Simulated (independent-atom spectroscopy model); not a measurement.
X-ray reflectivity of WO₃ / InP

Simulated: specular X-ray reflectivity by Parratt recursion with Névot-Croce roughness and Henke factors; no beam divergence or background; θ is the grazing angle of incidence, not 2θ. Photon energy 6930.3 eV; layers from the top.

```csv
layer,density (g/cm³),thickness (nm),roughness of its top (nm)
WO₃,6.68,9.72,0.66
InP,4.81,substrate,0.2
```

```
θ (°)  log₁₀ R
  0.1    -0.02
 0.15    -0.03
  0.2    -0.04
 0.25    -0.06
  0.3    -0.09
 0.35    -0.20
  0.4    -0.48
 0.45    -0.79
  0.5    -1.14
 0.55    -1.53
  0.6    -1.94
 0.65    -2.24
  0.7    -2.33
 0.75    -2.33
  0.8    -2.36
 0.85    -2.43
  0.9    -2.56
 0.95    -2.75
    1    -3.00
 1.05    -3.29
  1.1    -3.55
 1.15    -3.65
  1.2    -3.59
 1.25    -3.52
  1.3    -3.50
 1.35    -3.55
  1.4    -3.65
 1.45    -3.82
  1.5    -4.08
 1.55    -4.42
  1.6    -4.79
 1.65    -4.89
  1.7    -4.69
 1.75    -4.52
  1.8    -4.44
 1.85    -4.44
  1.9    -4.52
 1.95    -4.68
    2    -4.93
 2.05    -5.32
  2.1    -6.02
 2.15    -6.72
  2.2    -5.84
 2.25    -5.46
  2.3    -5.30
 2.35    -5.25
  2.4    -5.29
 2.45    -5.40
  2.5    -5.60
 2.55    -5.91
  2.6    -6.37
 2.65    -6.81
  2.7    -6.54
 2.75    -6.21
  2.8    -6.02
 2.85    -5.94
  2.9    -5.94
 2.95    -6.01
    3    -6.13
 3.05    -6.30
```

The reflectivity stays below one half from 0.4° on. Away from its ends the grid shows 4 minima deeper than 0.02 in log₁₀ R, and log₁₀ R is -6.3 at 3.05°.
